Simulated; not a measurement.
# F started in the widest void in zincblende BP, 65 atoms, charge +1

All numbers below come from DFT, PBEsol, PAW, plane waves.

Command:

```sh
dft run in.yaml --threads 2 --pin off --max-ram 20900MiB --runs-dir r --events-out ev --progress --plain --backend cuda --devices 0, --max-vram 18GiB
```

The input less its lattice and atoms:

```yaml
crystal:
  symmetry: { detect: false }
kpoints:
  mp_grid: { grid: [1, 1, 1], shift: [0.25, 0.25, 0.25] }
hamiltonian:
  xc: pbesol
total_charge: 1
scf:
  occupations: { method: fermi_dirac, width: 0.01 }
relax:
  f_tol: 0.03
  max_steps: 80
  escape_saddle: false
  adjacent_minimum: "off"
output:
  forces: true
  eigenvalues: true
  populations: true
  charged_corrections: { epsilon: 11 }
```

Start:

```xyz
65
Lattice="9.0404 0.0000 0.0000 0.0000 9.0404 0.0000 0.0000 0.0000 9.0404" Properties=species:S:1:pos:R:3 pbc="T T T"
B     0.0035    9.0339    9.0291
B     0.0104    0.0082    4.5035
B     9.0060    4.5121    9.0104
B     9.0370    4.4827    4.5281
B     4.5141    0.0012    8.9871
B     4.5141    0.0159    4.5145
B     4.5274    4.4996    0.0076
B     4.5279    4.5319    4.5506
B     2.2541    2.2984    0.0037
B     2.2566    2.2341    4.5185
B     2.2605    6.8407    0.0259
B     2.2417    6.7920    4.5310
B     6.7736    2.2550    0.0222
B     6.7724    2.2861    4.5456
B     6.7563    6.7665    0.0005
B     6.7588    6.7685    4.5145
B     2.2863    9.0304    2.2653
B     2.2548    0.0086    6.7841
B     2.2274    4.4967    2.2811
B     2.2731    4.5231    6.8088
B     6.7973    0.0158    2.2560
B     6.7933    0.0064    6.7800
B     6.7883    4.5355    2.2799
B     6.7709    4.5032    6.7918
B     0.0113    2.2584    2.2999
B     9.0289    2.2587    6.7841
B     0.0307    6.7849    2.2415
B     9.0005    6.7633    6.8036
B     4.5296    2.2783    2.2855
B     4.5202    2.2929    6.7560
B     4.5107    6.7801    2.2455
B     4.5280    6.7774    6.7492
P     1.1423    1.1579    1.1399
P     1.0990    1.1084    5.6564
P     1.1342    5.6674    1.1241
P     1.1275    5.6130    5.6799
P     5.6586    1.0962    1.1328
P     5.6703    1.0994    5.6378
P     5.6621    5.6430    1.1512
P     5.6738    5.6597    5.6427
P     3.4038    3.3893    1.1060
P     3.3929    3.3908    5.6326
P     3.3792    7.8982    1.1330
P     3.3768    7.8967    5.6320
P     7.9159    3.3395    1.1199
P     7.8939    3.3758    5.6541
P     7.9438    7.9071    1.1044
P     7.9022    7.9066    5.6199
P     3.3883    1.1408    3.3622
P     3.4300    1.1465    7.8821
P     3.3716    5.6472    3.3976
P     3.3898    5.6358    7.9017
P     7.9035    1.1359    3.3902
P     7.9305    1.1104    7.9141
P     7.8940    5.6596    3.3994
P     7.9284    5.7079    7.9287
P     1.1451    3.3944    3.3656
P     1.1224    3.3859    7.9396
P     1.1118    7.8994    3.3838
P     1.1619    7.8980    7.9015
P     5.6391    3.3627    3.3445
P     5.6349    3.3708    7.8839
P     5.6601    7.9343    3.3688
P     5.6433    7.9230    7.9087
F     3.4152    3.4148    3.4291
```

Steps:

```json
{"step": "start", "energy less the first (eV)": "0.000", "largest force component (eV/Å)": "2.130"}
{"step": "1", "energy less the first (eV)": "-0.917", "largest force component (eV/Å)": "0.997"}
{"step": "2", "energy less the first (eV)": "-1.197", "largest force component (eV/Å)": "0.117"}
{"step": "3", "energy less the first (eV)": "-1.205", "largest force component (eV/Å)": "0.110"}
{"step": "4", "energy less the first (eV)": "-1.209", "largest force component (eV/Å)": "0.145"}
{"step": "5", "energy less the first (eV)": "-1.309", "largest force component (eV/Å)": "0.754"}
{"step": "6", "energy less the first (eV)": "-1.480", "largest force component (eV/Å)": "0.684"}
{"step": "7", "energy less the first (eV)": "-1.588", "largest force component (eV/Å)": "0.183"}
{"step": "8", "energy less the first (eV)": "-1.600", "largest force component (eV/Å)": "0.147"}
{"step": "9", "energy less the first (eV)": "-1.601", "largest force component (eV/Å)": "0.078"}
{"step": "10", "energy less the first (eV)": "-1.601", "largest force component (eV/Å)": "0.028"}
{"step": "11", "energy less the first (eV)": "-1.601", "largest force component (eV/Å)": "0.028"}
```

A structure on the way, about -1.48 eV from the start:

```xyz
65
Lattice="9.0404 0.0000 0.0000 0.0000 9.0404 0.0000 0.0000 0.0000 9.0404" Properties=species:S:1:pos:R:3 pbc="T T T"
B     9.0365    0.0049    0.0083
B     9.0355    9.0396    4.5254
B     9.0299    4.5258    0.0082
B     9.0265    4.5171    4.5185
B     4.4868    0.0339    0.0254
B     4.5242    8.9801    4.5385
B     4.5211    4.5393    8.9882
B     4.6002    4.5722    4.5623
B     2.2303    2.2491    8.9941
B     2.2294    2.2293    4.5422
B     2.2432    6.7772    9.0296
B     2.2509    6.7819    4.5240
B     6.7615    2.2815    0.0110
B     6.8340    2.2435    4.5393
B     6.7650    6.7985    0.0174
B     6.7927    6.7905    4.5337
B     2.2324    8.9877    2.2467
B     2.2415    9.0322    6.7787
B     2.2258    4.5512    2.2172
B     2.2497    4.5260    6.7869
B     6.7641    0.0148    2.2823
B     6.7675    0.0161    6.7903
B     6.8247    4.5417    2.2458
B     6.7897    4.5306    6.7917
B     9.0394    2.2476    2.2518
B     9.0179    2.2679    6.7964
B     9.0133    6.8000    2.2704
B     9.0341    6.7822    6.7911
B     4.4661    2.3102    2.3184
B     4.5148    2.2616    6.7745
B     4.5192    6.7785    2.2562
B     4.5105    6.8134    6.8100
P     1.1426    1.1249    1.1284
P     1.1036    1.1169    5.6688
P     1.0957    5.6818    1.1151
P     1.1259    5.6379    5.6450
P     5.6752    1.0996    1.0974
P     5.6471    1.1320    5.6389
P     5.6478    5.6413    1.1277
P     5.6782    5.6989    5.6976
P     3.3649    3.4094    0.9752
P     3.3953    3.4063    5.6777
P     3.3801    7.8794    1.1207
P     3.3799    7.8915    5.6630
P     7.9257    3.3941    1.1295
P     7.9171    3.4013    5.6575
P     7.9058    7.9260    1.1289
P     7.9152    7.9146    5.6640
P     3.3635    0.9605    3.4046
P     3.3802    1.1268    7.8791
P     3.3980    5.6775    3.3943
P     3.3853    5.6633    7.8948
P     7.9388    1.1298    3.3916
P     7.9086    1.1194    7.9183
P     7.9077    5.6585    3.4036
P     7.9075    5.6582    7.9222
P     1.0977    3.3897    3.3782
P     1.1100    3.4030    7.8940
P     1.1090    7.8900    3.4048
P     1.1273    7.9105    7.9112
P     5.8071    3.4233    3.4322
P     5.6585    3.3946    7.8857
P     5.6581    7.8857    3.3898
P     5.6530    7.9307    7.9302
F     3.5849    3.2336    3.2287
```

End:

```xyz
65
Lattice="9.0404 0.0000 0.0000 0.0000 9.0404 0.0000 0.0000 0.0000 9.0404" Properties=species:S:1:pos:R:3 pbc="T T T"
B     9.0372    0.0102    0.0101
B     9.0357    9.0330    4.5238
B     9.0354    4.5240    9.0332
B     9.0306    4.5201    4.5200
B     4.4940    0.0182    0.0176
B     4.5311    8.9756    4.5482
B     4.5307    4.5490    8.9757
B     4.5703    4.5561    4.5560
B     2.2385    2.2432    8.9932
B     2.2210    2.2232    4.5586
B     2.2528    6.7826    9.0268
B     2.2563    6.7844    4.5222
B     6.7561    2.2933    0.0225
B     6.8301    2.2465    4.5402
B     6.7712    6.7890    0.0083
B     6.7909    6.7794    4.5272
B     2.2391    8.9933    2.2427
B     2.2527    9.0269    6.7821
B     2.2205    4.5590    2.2232
B     2.2561    4.5225    6.7843
B     6.7563    0.0225    2.2929
B     6.7713    0.0085    6.7888
B     6.8299    4.5406    2.2464
B     6.7908    4.5273    6.7793
B     9.0357    2.2536    2.2539
B     9.0223    2.2705    6.7992
B     9.0223    6.7996    2.2705
B     9.0378    6.7823    6.7825
B     4.4074    2.3976    2.3976
B     4.5203    2.2545    6.7833
B     4.5208    6.7834    2.2539
B     4.5170    6.7950    6.7946
P     1.1413    1.1346    1.1342
P     1.1024    1.1019    5.6815
P     1.1023    5.6824    1.1013
P     1.1328    5.6441    5.6439
P     5.6733    1.0970    1.0966
P     5.6503    1.1317    5.6417
P     5.6501    5.6426    1.1313
P     5.6711    5.6804    5.6798
P     3.3609    3.4338    0.9463
P     3.3954    3.3926    5.6783
P     3.3865    7.8882    1.1225
P     3.3852    7.8875    5.6692
P     7.9313    3.3970    1.1289
P     7.9256    3.3984    5.6624
P     7.9053    7.9210    1.1235
P     7.9110    7.9102    5.6529
P     3.3607    0.9465    3.4334
P     3.3867    1.1229    7.8877
P     3.3954    5.6790    3.3917
P     3.3853    5.6697    7.8871
P     7.9318    1.1295    3.3960
P     7.9055    1.1235    7.9201
P     7.9251    5.6630    3.3980
P     7.9107    5.6534    7.9101
P     1.0971    3.3893    3.3884
P     1.1196    3.4005    7.8951
P     1.1194    7.8955    3.4001
P     1.1292    7.9103    7.9098
P     5.8099    3.4308    3.4305
P     5.6601    3.3956    7.8852
P     5.6598    7.8858    3.3950
P     5.6519    7.9213    7.9209
F     3.5181    3.2122    3.2115
```

Self-consistency was reached.

Time: 90 s of wall time on one NVIDIA H100 with 2 processor threads, on a host shared with other runs; peak host memory 1.4 GiB.

Question: How much energy did the relaxation gain, and which atom moved most?

Answer: 1.60 eV in 11 steps, from a start with small random displacements (neighbours that lie too close to an added atom are first pushed off); atom 65 (F) moved 0.31 Å, the median atom 0.04 Å (drift of the whole cell removed).

The one k point has no symmetry partners, which can distort the end along one axis.
